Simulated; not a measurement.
# LaBe₂: a first pass over candidate cells

All numbers below come from an electronic-structure code, DFT PBE, scalar-relativistic, plane waves, PAW. The screen uses 420 eV, coarse Γ-centred meshes (up to 0.6 Å⁻¹ on the start cell), Gaussian smearing of 0.2 eV, tolerances of 0.08 eV/Å and 0.8 GPa and 16 steps at most, with the symmetry of each start kept. No spin polarisation. Energies are free energies per atom, good to about 0.1 eV/atom between metallic cells, end volumes are rough, and groups of ends are read at 0.1 Å.

The candidates are structure types from databases with the species swapped and random cells on Wyckoff sites, with guessed sizes.

```csv
#,made from,sites,V start (Å³/atom)
1,random sites (C2/m),La 4g; Be 8j,18.5
2,random sites (P-6m2),La 1a; Be 2h,16.7
3,TaS2 cell (R-3m),La 3a; Be 6c,13.8
4,random sites (F-43m),"La 4a; Be 4b, 4c",15.2
5,EuSi2 cell (I4_1/amd),La 4a; Be 8e,15.6
6,LaAl2 cell (Fd-3m),La 8b; Be 16c,16.4
7,LuZn2 cell (Imma),La 4e; Be 8h,15.9
8,random sites (P4/mmm),"La 1d; Be 1c, 1b",15.4
9,random sites (F-43m),"La 4d; Be 4c, 4a",17.3
10,TaS2 cell (R3m),"La 3a; Be 3a, 3a",14.5
11,random sites (Fm-3m),La 4a; Be 8c,14.5
12,random sites (Cmmm),La 2c; Be 4j,18.2
13,random sites (P6/mmm),La 1a; Be 2d,17.1
14,random sites (P6/mmm),La 1a; Be 2e,15.8
15,TaPd2 cell (Immm),La 2a; Be 4i,15.3
16,Cu2O cell (Pn-3m),La 2a; Be 4b,16.9
17,random sites (Fm-3m),La 4b; Be 8c,15.1
18,Ta2Co cell (I4/mcm),La 4a; Be 8h,16.0
19,random sites (P6/mmm),"La 1a, 1b; Be 2e, 2c",16.7
20,random sites (Immm),"La 2c; Be 2a, 2d",16.0
21,random sites (P-1),"La 1g; Be 1d, 1a",16.4
22,TaS2 cell (P-3m1),La 1a; Be 2d,14.5
23,random sites (I4/mmm),La 2a; Be 4e,17.3
24,Nb2Tc cell (Fmmm),La 4a; Be 8i,15.5
25,random sites (Pmmn),La 2b; Be 4e,14.6
26,random sites (P6/mmm),La 1b; Be 2d,14.8
27,random sites (P3m1),"La 1a, 1b; Be 3d, 1a",15.5
28,random sites (Immm),La 2b; Be 4g,18.5
29,LaMg2 cell (Fd-3m),La 8a; Be 16d,19.8
30,random sites (P4_2/nmc),La 2b; Be 4d,18.7
31,random sites (P6mm),La 1a; Be 2b,17.4
32,random sites (P2/c),La 2c; Be 4g,17.6
33,random sites (Immm),La 4j; Be 8l,17.2
34,random sites (I4mm),La 2a; Be 4b,17.4
35,random sites (P6/mmm),La 2c; Be 4h,17.9
36,ZrH2 cell (I4/mmm),La 2a; Be 4d,12.8
```

Question: Which candidates end lowest after the short relaxation, and how do the others rank?

Answer: The lowest end has space group P3m1 (No. 156) and 20.3 Å³/atom; only candidate 27 reaches it. The lowest start before relaxing, candidate 6, ends 0.17 eV/atom higher, so unrelaxed energies would have misled. 1 other end lies within 0.1 eV/atom of it, so the top isn't resolved yet.

```tsv
#	E start (eV/atom)	E end (eV/atom)	end group	V end (Å³/atom)	finished	same end as
27	2.02	0.00	P3m1	20.3	yes	-
7	0.24	0.08	Imma	17.3	yes	-
5	0.33	0.16	I4_1/amd	19.3	yes	-
32	0.52	0.16	Cmmm	19.1	yes	-
22	3.16	0.16	P6/mmm	19.1	yes	32
13	0.95	0.16	P6/mmm	19.0	yes	32
6	0.17	0.17	Fd-3m	16.9	yes	-
29	0.25	0.17	Fd-3m	17.0	yes	6
31	1.49	0.17	P6/mmm	19.2	yes	32
15	0.79	0.29	Immm	16.7	yes	-
24	1.29	0.29	I4/mmm	16.7	yes	15
34	1.11	0.32	I4/mmm	21.0	yes	-
28	1.34	0.32	I4/mmm	21.0	yes	34
25	1.03	0.32	Pmmn	17.6	yes	-
36	2.25	0.32	I4/mmm	21.2	yes	34
10	3.23	0.34	R3m	20.6	yes	-
21	2.07	0.36	C2/m	20.9	stopped early	-
20	1.18	0.37	I4/mmm	21.1	yes	-
9	0.53	0.41	F-43m	20.5	yes	-
4	0.78	0.41	F-43m	20.5	yes	9
1	2.94	0.44	Cmmm	20.1	yes	-
30	1.63	0.48	I4/mmm	16.6	stopped early	-
23	0.98	0.61	I4/mmm	20.6	yes	-
18	1.65	0.62	I4/mcm	16.5	stopped early	-
3	3.28	0.63	R-3m	18.8	yes	-
2	1.57	0.69	P-6m2	25.2	yes	-
33	2.27	0.74	Immm	24.4	yes	-
12	1.62	0.95	Cmmm	21.6	yes	-
26	1.77	0.96	P6/mmm	21.5	yes	-
11	1.84	1.00	Fm-3m	23.9	yes	-
17	1.72	1.00	Fm-3m	23.5	yes	11
14	1.89	1.28	P6/mmm	20.8	yes	-
35	2.29	1.48	P6/mmm	24.5	yes	-
8	2.99	1.68	P4/mmm	32.3	yes	-
19	3.33	1.69	P6/mmm	35.6	yes	-
16	3.62	2.25	Pn-3m	42.2	yes	-
```

Energies count from the lowest end; groups are read at 0.1 Å. Cells stopped early, at the step cap or the time limit, are upper bounds. Ends are matched loosely, so a merged end can be a slightly distorted copy, and ends listed apart can be strained forms of one structure.

The runs shown took about 23 CPU minutes on Intel(R) Xeon(R) Processor @ 2.70GHz, a shared host. Some types were kept out of the candidates beforehand, so the set may lack a known form.
